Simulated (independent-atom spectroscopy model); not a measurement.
## CaSmMgNbO₆: electron backscattering and penetration

Material: CaSmMgNbO₆, density 5.388 g/cm³ (from a DFT-relaxed cell). Monte Carlo simulation with 6000 electron tracks, free-atom Dirac elastic cross sections and the Joy-Luo stopping power; no straggling, secondaries or channelling.

Beam tilt 60° from the normal.

```tsv
beam (keV)	backscatter coefficient	mean exit energy / beam energy	depth holding 99 % of tracks (nm)	median deposition depth (nm)	radius holding 90 % of exits (nm)
3	0.46	0.73	71	17	48
7	0.48	0.75	270	68	170
15	0.50	0.78	930	240	570
```

Run: 0.67 s of CPU time on 1 thread of Intel(R) Xeon(R) Processor @ 2.60GHz (shared host), peak memory 0.87 GiB.
